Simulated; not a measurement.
c-C4F8 on a (111) slab of GaSb (F-43m (No. 216)), 4 planes, outer planes Ga (top) and Sb (bottom), 1 a cell of 65.1 Å², relaxed and still whole (its atoms last):

```xyz
28
Lattice="8.6681 0.0000 0.0000 -4.3340 7.5068 0.0000 0.0000 0.0000 24.7263" Properties=species:S:1:pos:R:3 pbc="T T T"
Sb    4.3340    0.0000    8.0000
Sb    2.1670    3.7534    8.0000
Sb    0.0000    0.0000    8.0000
Sb   -2.1670    3.7534    8.0000
Ga   -2.1670    6.2556    8.8847
Ga    0.0000    2.5023    8.8847
Ga    2.1670    6.2556    8.8847
Ga    4.3340    2.5023    8.8847
Sb    2.1727    6.4523   11.6629
Sb    4.5099    2.3973   11.6688
Sb   -2.1667    6.2569   11.7231
Sb   -0.1784    2.3941   11.6650
Ga    0.0808    4.9542   12.1214
Ga    2.1658    1.3451   12.1465
Ga    4.2589    4.9544   12.1449
Ga    6.4993    1.2419   13.1783
F    -0.9242    3.9711   17.6612
C    -0.1678    3.9178   16.5530
F    -0.9551    3.9144   15.4571
C     0.9213    2.7658   16.5342
F     1.0740    2.1777   17.7376
F     0.7567    1.8292   15.5837
C     2.0452    3.8432   16.2349
F     2.4866    3.7905   14.9592
F     3.0879    3.8383   17.0803
C     0.9875    4.9997   16.4691
F     1.1787    5.6500   17.6338
F     0.8707    5.8852   15.4636
```

The calculation used an electronic-structure code, DFT PBE+D3(BJ), scalar-relativistic, plane waves, PAW. Settings: cutoff 420 eV, Γ-centred mesh 3×3×1 on the computed 28-atom cell, Gaussian smearing of 0.10 eV; no spin polarisation. The cell repeats along c with a dipole correction in the vacuum.

It binds with 0.28 eV a molecule against the clean slab and the free molecule (no zero-point or thermal terms); its shortest contact is F–Ga 3.52 Å. Take first-order desorption with no barrier to adsorption, no reaction on the face and an assumed prefactor of 10^13 s⁻¹.

Q: How long does a molecule stay at 573 K?

A: τ = ν⁻¹·exp(E/k_BT) with k_BT = 0.0494 eV: E/k_BT = 5.7, so τ ≈ 3×10^-11 s. At about one hit a site a second (10⁻⁶ mbar) the coverage is near τ × 1 s⁻¹, so a layer needs more than atmospheric pressure.

Q: Where does its peak lie in a desorption experiment heated at 2 K/s?

A: The peak obeys E/(k_B·T_p²) = (ν/β)·exp(−E/k_BT_p). Solving gives T_p ≈ 107 K (E/k_BT_p = 30.5). An error of 0.1 eV in E moves it by about 38 K, and larger molecules have larger prefactors, which lowers it.

Q: Is this physisorption or chemisorption?

A: The tightest contact, F–Ga 3.52 Å, is 1.97 times the sum of covalent radii, and deformation and lateral interaction add up to -0.03 eV; under 0.01 e cross the plane between them. This is physisorption.

The clean reference is an ideal cut relaxed in this small cell. Real faces with dangling bonds reconstruct or are passivated, and a lower clean face would weaken the binding, shorten τ and lower T_p.

Wall-clock times, where recorded: PBE+D3(BJ) cell relaxation (2 atoms), 2.3 s; PBE+D3(BJ) single point (3 runs, 12 to 28 atoms), 16 to 90 s each; PBE+D3(BJ) relaxation (4 runs, 12 to 28 atoms), 23 s to 25 min each. They ran on 4 threads of various AMD EPYC and Arm Neoverse processors. Launch command of the longest: `dft run input.yaml --threads 4 --pin off --max-ram 10240MiB --backend cpu --events-out ev --progress --plain --runs-dir out`. Each time covers all that its run computed. The hosts were shared, so the times are rough. The program was a development build.
